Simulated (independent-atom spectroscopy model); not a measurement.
Data sheet for ThSiO₄ from an independent-atom model

Density 6.696 g/cm³ (from a cell in the Crystallography Open Database); formula mass 324 g/mol; mass fractions Th 71.6 %, Si 8.7 %, O 19.7 %.

**Neutron scattering length density.** Calculated from tabulated bound coherent scattering lengths (real part) and cross sections, with absorption scaled as 1/v; nuclear scattering only.

Wavelength 2.5 Å.

```
Scattering length density                                : 4.69 × 10⁻⁶ Å⁻²
Critical q                                               : 0.0154 Å⁻¹
Absorption coefficient                                   : 0.130 cm⁻¹
Incoherent coefficient                                   : 4.98e-05 cm⁻¹
N × coherent cross section (no crystal structure)        : 0.404 cm⁻¹
1/e length, absorption and incoherent                    : 76.6 mm
X-ray scattering length density at Cu Kα (rₑNΣf₁, Henke) : 46.7 × 10⁻⁶ Å⁻²
```

**Ion backscattering.** Simulated ion backscattering from a thin film (Rutherford cross sections with L'Ecuyer screening, mean atomic weights, no energy loss or resonances); ideal resolution, and atoms about as light as the ion give no peak.

Conditions: 2 MeV ⁴He ions, scattering angle 170°.

```csv
energy (keV),assignment,relative intensity,kinematic factor,cross section (b/sr)
725,O,2.8,0.3625,0.0741
1131,Si,2.4,0.5657,0.247
1868,Th,100.0,0.9338,10.4
```
